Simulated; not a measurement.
Input file for the program:

Input:
```yaml
crystal:
  lattice:
    - [3.1719151025, 0.0, 0.0]
    - [-1.5859575513, 2.7469590574, 0.0]
    - [0.0, 0.0, 35.0]
  periodic: [true, true, false]
  atoms:
    - { symbol: O, position: [0.3333333333, 0.6666666667, 0.4359194272] }
    - { symbol: W, position: [0.6666666667, 0.3333333333, 0.468391529] }
    - { symbol: C, position: [0.0, 0.0, 0.5] }
    - { symbol: W, position: [0.3333333333, 0.6666666667, 0.531608471] }
    - { symbol: O, position: [0.6666666667, 0.3333333333, 0.5640805728] }
kpoints:
  mp_grid: { grid: [24, 24, 1] }
basis: { xc_grid: 2 }
hamiltonian:
  xc: pbe
  pseudopotentials: { kind: paw }
scf:
  occupations: { method: gaussian, width: 0.05 }
relax:
  f_tol: 0.005
  max_steps: 150
output:
  eigenvalues: true
  stress: true
  write_potential: true
  volumetric_format: []
```

Output (shortened):

```
WARN output.stress: scf.convergence.dr2_threshold = 2.5e-8 eV (the default of a walk held to its f_tol) is looser than the 5e-10 eV advised for a printed …
Pseudopotential: O, paw, valence charge 6
Pseudopotential: W, paw, valence charge 14
Pseudopotential: C, paw, valence charge 4
Functional definition: PBE
Crystal: 5 atoms, lattice volume = 304.959 Å³
Basis set: ecut = 420 eV, 5973 PW (Γ), exchange–correlation on 48×48×480 points (8 copies of the dense FFT grid, shifted against one another)
Bands: 27, of which v1, the nominal top of the filled ones, is band 22 counted from 1 (21 counted from 0)
Symmetry: 12 space group operations
Space group: P-3m1 (ITA 164), of the structure as read, at distance tolerance 6.7e-5 Å
k-points: 61 of 576
SCF iter   1: F=—  HF=-22154.698723 eV  |F-HF|=—  |Δ(HF+E_count)|=         —  Δρ=5.19e-3  dr2=8.53e-2  ethr=1.77e-3  ⟨swp⟩=14.9  Hψ=13681  notcnv=0
preconditioner: auto → LDOS
SCF iter   2: F=—  HF=-22154.695581 eV  |F-HF|=—  |Δ(HF+E_count)|=   3.14e-3  Δρ=3.56e-3  dr2=3.27e-2  ethr=1.94e-4  ⟨swp⟩=3.7  Hψ=4629  notcnv=0  defer=39
SCF iter   3: F=—  HF=-22154.689940 eV  |F-HF|=—  |Δ(HF+E_count)|=   5.64e-3  Δρ=6.05e-4  dr2=9.01e-4  ethr=7.43e-5  ⟨swp⟩=3.2  Hψ=3787  notcnv=0  defer=39
SCF iter   4: F=—  HF=-22154.690039 eV  |F-HF|=—  |Δ(HF+E_count)|=   9.92e-5  Δρ=9.18e-5  dr2=2.10e-5  ethr=2.05e-6  ⟨swp⟩=3.1  Hψ=3578  notcnv=0  defer=39
SCF iter   5: F=—  HF=-22154.690015 eV  |F-HF|=—  |Δ(HF+E_count)|=   2.41e-5  Δρ=2.51e-5  dr2=1.45e-6  ethr=4.77e-8  ⟨swp⟩=4.0  Hψ=4247  notcnv=0  defer=39
SCF iter   6: F=-22154.690018 eV  HF=-22154.690018 eV  |F-HF|=5.84e-7  |Δ(HF+E_count)|=   2.88e-6  Δρ=6.19e-6  dr2=1.31e-7  ethr=1.42e-9  ⟨swp⟩=28.4  Hψ=24710  notcnv=0
SCF 1 converged in 6 iterations: F = -22154.690018 eV  dr2 = 1.31e-7
relax step   1: F+E_penalty+E_count = -22154.69001822 eV  Δ(F+E_penalty+E_count) = +0.000e0 eV  max|allowed force component| = 4.453e-1 eV/Å  Δτ_max = 0.0000 Å  (6 SCF iters, dr2 threshold 6.25e-7 eV, accepted)
Crystal: 5 atoms, lattice volume = 304.959 Å³
iter 1 solved again at ethr=1.21e-4 eV; its pass at ethr=3.10e-3 eV (dr2=5.33e-2 eV) is discarded
SCF iter   1: F=—  HF=-22154.704189 eV  |F-HF|=—  |Δ(HF+E_count)|=         —  Δρ=5.33e-3  dr2=5.27e-2  ethr=1.21e-4  ⟨swp⟩=3.9  Hψ=8630  notcnv=0  defer=41
preconditioner: auto → LDOS
SCF iter   2: F=—  HF=-22154.697707 eV  |F-HF|=—  |Δ(HF+E_count)|=   6.48e-3  Δρ=3.10e-3  dr2=2.46e-2  ethr=1.20e-4  ⟨swp⟩=3.8  Hψ=4013  notcnv=0  defer=41
SCF iter   3: F=—  HF=-22154.690512 eV  |F-HF|=—  |Δ(HF+E_count)|=   7.20e-3  Δρ=5.58e-4  dr2=5.95e-4  ethr=5.60e-5  ⟨swp⟩=3.0  Hψ=3436  notcnv=0  defer=41
SCF iter   4: F=—  HF=-22154.690355 eV  |F-HF|=—  |Δ(HF+E_count)|=   1.57e-4  Δρ=9.69e-5  dr2=2.25e-5  ethr=1.35e-6  ⟨swp⟩=4.0  Hψ=4203  notcnv=0  defer=41
SCF iter   5: F=-22154.690378 eV  HF=-22154.690372 eV  |F-HF|=6.23e-6  |Δ(HF+E_count)|=   1.66e-5  Δρ=2.23e-5  dr2=6.38e-7  ethr=2.82e-8  ⟨swp⟩=32.1  Hψ=27418  notcnv=0
SCF 2 converged in 5 iterations: F = -22154.690378 eV  dr2 = 6.38e-7
  Residual-converged pass: ⟨swp⟩=1.1  Hψ=1904  notcnv=0  max |occ|·‖R‖ = 7.1e-9 eV (tolerance 1.0e-8 eV)  dr2=6.38e-7  dr2_onsite=2.59e-8  max |Δocc| = 3.4e-10
relax step   2: F+E_penalty+E_count = -22154.69037824 eV  Δ(F+E_penalty+E_count) = -3.600e-4 eV  max|allowed force component| = 6.348e-1 eV/Å  Δτ_max = 0.0778 Å  (5 SCF iters, dr2 threshold 1.24e-5 eV, accepted)
Crystal: 5 atoms, lattice volume = 304.959 Å³
SCF iter   1: F=—  HF=-22154.715774 eV  |F-HF|=—  |Δ(HF+E_count)|=         —  Δρ=2.50e-3  dr2=1.10e-2  ethr=2.76e-4  ⟨swp⟩=4.5  Hψ=4971  notcnv=0  defer=41
preconditioner: auto → LDOS
SCF iter   2: F=—  HF=-22154.713806 eV  |F-HF|=—  |Δ(HF+E_count)|=   1.97e-3  Δρ=1.05e-3  dr2=2.62e-3  ethr=2.51e-5  ⟨swp⟩=4.1  Hψ=5004  notcnv=0  defer=42
SCF iter   3: F=—  HF=-22154.713105 eV  |F-HF|=—  |Δ(HF+E_count)|=   7.00e-4  Δρ=1.83e-4  dr2=7.13e-5  ethr=5.96e-6  ⟨swp⟩=3.4  Hψ=3429  notcnv=0  defer=42
SCF iter   4: F=-22154.713132 eV  HF=-22154.713125 eV  |F-HF|=7.71e-6  |Δ(HF+E_count)|=   1.93e-5  Δρ=4.42e-5  dr2=3.68e-6  ethr=5.72e-8  ⟨swp⟩=33.2  Hψ=29939  notcnv=0
SCF 3 converged in 4 iterations: F = -22154.713132 eV  dr2 = 3.68e-6
relax step   3: F+E_penalty+E_count = -22154.71313244 eV  Δ(F+E_penalty+E_count) = -2.275e-2 eV  max|allowed force component| = 5.453e-2 eV/Å  Δτ_max = 0.0356 Å  (4 SCF iters, dr2 threshold 2.52e-5 eV, accepted)
Crystal: 5 atoms, lattice volume = 304.959 Å³
SCF iter   1: F=—  HF=-22154.713251 eV  |F-HF|=—  |Δ(HF+E_count)|=         —  Δρ=1.04e-4  dr2=2.68e-5  ethr=2.48e-7  ⟨swp⟩=3.2  Hψ=4157  notcnv=0
preconditioner: auto → LDOS
SCF iter   2: F=—  HF=-22154.713231 eV  |F-HF|=—  |Δ(HF+E_count)|=   2.02e-5  Δρ=7.34e-5  dr2=1.21e-5  ethr=6.10e-8  ⟨swp⟩=4.1  Hψ=4611  notcnv=0
SCF iter   3: F=-22154.713232 eV  HF=-22154.713231 eV  |F-HF|=9.79e-7  |Δ(HF+E_count)|=   7.38e-7  Δρ=8.78e-6  dr2=1.52e-7  ethr=4.22e-10  ⟨swp⟩=23.7  Hψ=25468  notcnv=0
SCF 4 converged in 3 iterations: F = -22154.713232 eV  dr2 = 1.52e-7
relax step   4: F+E_penalty+E_count = -22154.71323150 eV  Δ(F+E_penalty+E_count) = -9.906e-5 eV  max|allowed force component| = 1.676e-2 eV/Å  Δτ_max = 0.0012 Å  (3 SCF iters, dr2 threshold 1.86e-7 eV, accepted)
Crystal: 5 atoms, lattice volume = 304.959 Å³
SCF iter   1: F=—  HF=-22154.713358 eV  |F-HF|=—  |Δ(HF+E_count)|=         —  Δρ=5.06e-5  dr2=7.40e-6  ethr=1.38e-7  ⟨swp⟩=2.8  Hψ=3710  notcnv=0
preconditioner: auto → LDOS
SCF iter   2: F=—  HF=-22154.713241 eV  |F-HF|=—  |Δ(HF+E_count)|=   1.17e-4  Δρ=3.58e-5  dr2=3.13e-6  ethr=1.68e-8  ⟨swp⟩=4.5  Hψ=4728  notcnv=0
SCF iter   3: F=—  HF=-22154.713241 eV  |F-HF|=—  |Δ(HF+E_count)|=   1.92e-7  Δρ=3.73e-6  dr2=2.93e-8  ethr=5.68e-11  ⟨swp⟩=21.6  Hψ=24081  notcnv=0
SCF iter   4: F=-22154.713242 eV  HF=-22154.713242 eV  |F-HF|=5.01e-8  |Δ(HF+E_count)|=   2.35e-7  Δρ=1.20e-6  dr2=3.47e-9  ethr=5.68e-11  ⟨swp⟩=16.2  Hψ=17412  notcnv=0
SCF 5 converged in 4 iterations: F = -22154.713242 eV  dr2 = 3.47e-9
relax step   5: F+E_penalty+E_count = -22154.71324162 eV  Δ(F+E_penalty+E_count) = -1.011e-5 eV  max|allowed force component| = 5.770e-4 eV/Å  Δτ_max = 0.0006 Å  (4 SCF iters, accepted)
WARN: The output density's exchange-correlation potential varies sharply where the density is thin …
the relaxation is at rest under the 12 symmetry operations that the run kept from its start: a minimum is not shown …
SCF converged after 4 iterations
Stability not checked: this state was not tested for a lower state beside it, because too few of the mixer's solves of this state at the end of the SCF gave a …
Free energy (F): -22154.713242 eV
Harris-Foulkes:  -22154.713242 eV  (|F-HF|=5.01e-8)
Internal energy: -22154.709744 eV  (E = F + TS)
E sigma→0 (E₀):  -22154.711493 eV
Entropy (-TS):   -0.003498 eV (-0.700 meV/atom)
Fermi energy:    -5.942046 eV
--- Per-component energies (eV) ---
  E_band       = -1247.575943
  E_kinetic    = 1337.249670
  E_local      = -142963.288857  (includes V_loc(G=0)·N_el)
  E_nonlocal   = 121.608796
  E_hartree    = 70653.472866
  E_xc         = -728.522318
  E_vxc        = -724.084103  (∫ρ·V_xc dr)
  E_paw        = -17538.536031  (= ΣΔE_a)
  E_vpaw       = -326.007428  (= ΣTr[D̂ρ^β])
  E_aug_tail   = 0.004722  (compensation charges beyond the density's cutoff)
  E_ewald      = 66963.301407
  E_smearing   = -0.003498  (= −TS)
  E_closure    =  0.000000  (closes the sum)
  Σ components = -22154.713242   (vs F -22154.713242, Δ=0.00e0)
  [band-id]    e_kinetic+e_local+e_nonlocal+2·e_hartree+e_vxc+e_vpaw+e_augmentation_tail = -1247.571467   (vs E_band -1247.575943, Δ=4.48e-3)
--- Forces (eV/Å), atoms counted from 1 ---
  atom   1  O      0.00000000     0.00000000    -0.00057704
  atom   2  W      0.00000000     0.00000000     0.00036946
  atom   3  C      0.00000000     0.00000000     0.00000000
  atom   4  W      0.00000000     0.00000000    -0.00036946
  atom   5  O      0.00000000     0.00000000     0.00057704
  max |Σ_I F_I| component: 3.70e-17 eV/Å
--- 2D stress c σ (N/m, compression-positive) ---
       -7.032393       0.000000       0.000000
        0.000000      -7.032393       0.000000
        0.000000       0.000000       0.000000
  P = ½ c Tr σ = -7.0324 N/m
--- Band table (eV; the first three rows and the last of 61) ---
  k-point 0: bands = ["-81.5167", "-81.4592", "-46.0490", "-45.6314", "-45.6314", "-45.5224", "-45.5224", "-45.4960", "-25.4199", "-25.1753", "-19.4334", "-14.2650", "-13.2505", "-13.2505", "-11.2986", "-11.2986", "-10.6065", "-8.5848", "-8.5848", "-8.5591", …
  k-point 1: bands = ["-81.5162", "-81.4591", "-46.0470", "-45.6425", "-45.6341", "-45.5278", "-45.5227", "-45.4925", "-25.4055", "-25.1678", "-19.4368", "-14.2365", "-13.2461", "-13.2267", "-11.3533", "-11.2861", "-10.5714", "-8.9732", "-8.8990", "-8.5269", …
  k-point 2: bands = ["-81.5146", "-81.4588", "-46.0414", "-45.6722", "-45.6417", "-45.5437", "-45.5237", "-45.4851", "-25.3639", "-25.1460", "-19.4444", "-14.1531", "-13.2318", "-13.1573", "-11.4958", "-11.2518", "-10.4720", "-9.4929", "-9.2537", "-8.4671", …
  k-point 60: bands = ["-81.4672", "-81.4672", "-45.9795", "-45.9795", "-45.9637", "-45.7050", "-45.5642", "-45.5642", "-24.7604", "-24.7604", "-18.6878", "-13.4172", "-13.4172", "-12.2323", "-12.1293", "-11.1406", "-10.7094", "-10.7094", "-10.1713", …
--- Relaxed structure (5 steps of the walk, 5 accepted, 0 SCFs on fresh bases) ---
  F+E_penalty+E_count = -22154.71324162 eV   max|allowed force component| = 5.770e-4 eV/Å
  cell:  # Å, volume = 304.9592 Å³
    - [3.1719151024927705, 2.886752220222417e-11, 0.0]
    - [-1.5859575512713853, 2.7469590573918268, 0.0]
    - [0.0, 0.0, 35.0]
  atoms:
    - { symbol: O, position: [0.33333333333333326, 0.6666666666666666, 0.43717687233302954] }
    - { symbol: W, position: [0.6666666666666665, 0.3333333333333333, 0.4688785222736266] }
    - { symbol: C, position: [0.0, 0.0, 0.49999999999999994] }
    - { symbol: W, position: [0.33333333333333326, 0.6666666666666666, 0.5311214777263732] }
    - { symbol: O, position: [0.6666666666666665, 0.3333333333333333, 0.5628231276669703] }
```

Cost: very roughly 4 core-minutes on shared cores.

This run is a variant of the relaxed cell: strain +2 % along x, +2 % along y, atoms relaxed.

The layer was typed in or built on a layer type; whether it exists free-standing was not checked. The strained cell keeps its size and symmetry.

Potentials: the later of the program's two PAW sets.

The program is a plane-wave DFT code.
